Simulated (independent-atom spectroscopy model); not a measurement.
# X-ray reflectivity of CoSi₂ / SiO₂

Model calculation of the specular X-ray reflectivity by Parratt recursion with Névot-Croce roughness and Henke factors; no beam divergence or background; θ is the grazing angle of incidence, not 2θ. Photon energy 6930.3 eV; layers from the top.

```csv
layer,density (g/cm³),thickness (nm),roughness of its top (nm)
CoSi₂,4.45,16.5,0.49
SiO₂,2.2,substrate,0.12
```

| θ (°) | log₁₀ R |
| --- | --- |
| 0.1 | -0.01 |
| 0.15 | -0.01 |
| 0.2 | -0.02 |
| 0.25 | -0.03 |
| 0.3 | -0.09 |
| 0.35 | -0.26 |
| 0.4 | -0.75 |
| 0.45 | -1.85 |
| 0.5 | -1.74 |
| 0.55 | -1.56 |
| 0.6 | -1.73 |
| 0.65 | -2.20 |
| 0.7 | -2.96 |
| 0.75 | -2.74 |
| 0.8 | -2.44 |
| 0.85 | -2.45 |
| 0.9 | -2.69 |
| 0.95 | -3.23 |
| 1 | -3.81 |
| 1.05 | -3.30 |
| 1.1 | -3.05 |
| 1.15 | -3.08 |
| 1.2 | -3.33 |
| 1.25 | -3.91 |
| 1.3 | -4.48 |
| 1.35 | -3.83 |
| 1.4 | -3.56 |
| 1.45 | -3.57 |
| 1.5 | -3.82 |
| 1.55 | -4.41 |
| 1.6 | -5.20 |
| 1.65 | -4.32 |
| 1.7 | -4.02 |
| 1.75 | -4.00 |
| 1.8 | -4.22 |
| 1.85 | -4.79 |
| 1.9 | -6.21 |
| 1.95 | -4.80 |
| 2 | -4.43 |
| 2.05 | -4.38 |
| 2.1 | -4.56 |
| 2.15 | -5.08 |
| 2.2 | -7.66 |
| 2.25 | -5.27 |
| 2.3 | -4.82 |
| 2.35 | -4.73 |
| 2.4 | -4.87 |
| 2.45 | -5.31 |
| 2.5 | -6.44 |
| 2.55 | -5.69 |
| 2.6 | -5.18 |
| 2.65 | -5.05 |
| 2.7 | -5.15 |
| 2.75 | -5.50 |
| 2.8 | -6.19 |
| 2.85 | -6.00 |
| 2.9 | -5.52 |
| 2.95 | -5.36 |
| 3 | -5.41 |
| 3.05 | -5.68 |

The reflectivity stays below one half from 0.4° on. Away from its ends the grid shows 9 minima deeper than 0.02 in log₁₀ R, and log₁₀ R is -5.7 at 3.05°.
